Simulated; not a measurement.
Relaxed candidate structures of Al2Cu:

A. Fm-3m (No. 225), cF12, AFLOW prototype AB2_cF12_225_a_c (C1, as in CaF2); a = 5.7345 Å, b = 5.7345 Å, c = 5.7345 Å, α = 90.00°, β = 90.00°, γ = 90.00°; Cu 4a (0.000, 0.000, 0.000); Al 8c (0.250, 0.250, 0.250)

B. P4₁2₁2 (No. 92), tP12; a = b = 4.8050 Å, c = 8.3110 Å, α = β = γ = 90.00°; Cu 4a (0.268, 0.268, 0.000); Al 8b (0.107, 0.268, 0.292)

C. P-3m1 (No. 164), hP3; a = b = 2.828 Å, c = 6.185 Å, α = β = 90.00°, γ = 120.00°; Cu 1a (0.000, 0.000, 0.000); Al 2d (0.667, 0.333, 0.317)

D. P4₂/nnm, origin choice 1 (No. 134), tP6; a = b = 3.8999 Å, c = 7.7336 Å, α = β = γ = 90.00°; Al 4f (0.750, 0.750, 0.750); Cu 2b (0.000, 0.000, 0.500)

E. R3m, hexagonal axes (No. 160), hR9; a = b = 10.627 Å, c = 4.511 Å, α = β = 90.00°, γ = 120.00°; Al 9b (0.584, 0.168, 0.099); Al 9b (0.316, 0.158, 0.254); Cu 9b (0.100, 0.550, 0.071)

### Question
Order them by energy per atom (lowest first) at the level r2SCAN (plane waves to 500 eV, PAW, scalar-relativistic).

### Answer
A (reference, the lowest among the structures calculated here), C (+0.11 eV/atom), E (+0.34 eV/atom), B (+0.39 eV/atom), D (+0.76 eV/atom)

Each run could gain symmetry but not lose that of its start, so entries can be saddle points. All of these are generated cells (placed on structure types, drawn at random, substituted or restacked) that were not matched to a known phase here. The real structure of this composition may not be among these. Energies are at zero temperature and pressure, without zero-point motion. The runs use different k-meshes, so differences are rounded accordingly. No spin polarisation in the result.
